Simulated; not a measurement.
TaTe:
```cif
data_Ta4Te4
_chemical_formula_sum 'Ta4 Te4'
_space_group_name_H-M_alt 'Fm-3m'
_space_group_IT_number 225
_space_group_name_Hall '-F 4 2 3'
_cell_length_a 5.62231
_cell_length_b 5.62231
_cell_length_c 5.62231
_cell_angle_alpha 90.000
_cell_angle_beta 90.000
_cell_angle_gamma 90.000
loop_
_atom_site_label
_atom_site_type_symbol
_atom_site_symmetry_multiplicity
_atom_site_Wyckoff_symbol
_atom_site_fract_x
_atom_site_fract_y
_atom_site_fract_z
_atom_site_occupancy
Ta1 Ta 4 a 0.00000 0.00000 0.00000 1
Te1 Te 4 b 0.50000 0.50000 0.50000 1
```
(The calculation used a cell of 2 atoms; values per cell refer to that cell.)

This is the PBEsol-relaxed structure.

Problem. All from plane-wave PAW PBEsol, unless another level is named. Estimate the bulk modulus (Birch–Murnaghan fit).

Solution. 118 GPa.

Problem. And the highest zone-centre frequency?

Solution. 14.6 meV.

Problem. What about the elastic constants (relaxed ions, GPa)?

Solution. C11 = 257, C12 = 49.9, C44 = -36.6.

The start of the workflow was typed in or built on a structure type; neither database checked (COD, Materials Project) lists it. Whether it is the stable phase at ambient conditions was not checked. The cell was relaxed with PBEsol under the symmetry of its start. At this level the phase is mechanically unstable. No spin polarisation was allowed. Its formation energy is positive at this level, so the cell may be metastable or incomplete. With an odd number of electrons in the cell and no spin polarisation, the count alone makes it a metal. As this level gives no gap, shear constants depend on the k-mesh and smearing (Fermi–Dirac, 0.1 eV here). Scalar-relativistic: spin–orbit coupling is off unless named, which matters more the heavier the elements.

Potentials: the earlier of the program's two PAW sets. The files were generated under PBE; for other functionals the program regenerates the frozen cores, and for LDA and PBEsol the local potential too.
